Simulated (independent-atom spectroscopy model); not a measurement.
Simulated microprobe data: single-scattering Monte Carlo (8000 tracks, Dirac elastic cross sections, Joy-Luo stopping), k-ratios against notional pure-element standards, absorption on the way out, no fluorescence or Coster-Kronig feeding. H to Be give no line.

Problem. At 10 keV and take-off angle 40° a compound of density 3.123 g/cm³ gives the k-ratios Sr Lα 0.517, Al Kα 0.400. It holds only these elements. What is its simplest formula?

Solution. The composition follows by iterating the matrix correction: SrAl₂, with mass fractions Sr 61.9 %, Al 38.1 %. The matrix corrections, mass fraction over k-ratio, are Sr 1.20, Al 0.95; the escaping fractions of the generated X-rays are Sr 0.81, Al 0.87.

Run: 0.53 s of CPU time on 1 thread of Intel(R) Xeon(R) Processor @ 2.60GHz (shared host), peak memory 0.87 GiB. The time includes the standards where they had not yet been cached.
